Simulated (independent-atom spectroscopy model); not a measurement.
**X-ray fluorescence of Ta₃N₅**

Material: Ta₃N₅, density 9.996 g/cm³ (from a cell in the Crystallography Open Database). Calculated with the Sherman equation for a thick sample under monochromatic light: primary fluorescence only, ideal detector. Only a fixed set of main lines is modelled (Kα, Kβ; from Sc Lℓ, Lη, Lα, Lβ1-4,6,15, Lγ1-3; from Gd Mα and Mβ, which are rough), and Siegbahn partners within 80 eV are merged at their weighted mean. Lines under 1 keV or 0.3 % are left out.

Input settings:

```yaml
task: "xrf"
elements: ["Ta", "N"]
counts: [3, 5]
density: 9.996   # g/cm^3
photon_energy: 20.216   # keV
incidence_angle: 45   # deg
take_off_angle: 45   # deg
```

Conditions: 20.216 keV photons, incidence 45°, take-off 45° from the surface.

| energy (keV) | assignment | relative intensity | depth (μm) |
| --- | --- | --- | --- |
| 1.709 | Ta Mα1,2 | 2.9 | 0.59 |
| 1.766 | Ta Mβ | 0.60 | 0.35 |
| 7.173 | Ta Lℓ | 3.6 | 2.9 |
| 8.140 | Ta Lα1,2 | 100.0 | 3.6 |
| 8.428 | Ta Lη | 1.8 | 3.9 |
| 9.213 | Ta Lβ4 | 14.2 | 4.5 |
| 9.316 | Ta Lβ6 | 1.4 | 4.6 |
| 9.343 | Ta Lβ1 | 80.6 | 4.6 |
| 9.488 | Ta Lβ3 | 18.9 | 4.7 |
| 9.651 | Ta Lβ2,15 | 23.4 | 4.9 |
| 10.895 | Ta Lγ1 | 10.2 | 3.2 |
| 11.251 | Ta Lγ2,3 | 4.8 | 2.7 |

The depth is the 1/e sampling depth of each line in this geometry.

No peak is listed for N: its lines are not excited, lie outside the range or fall under the cut.
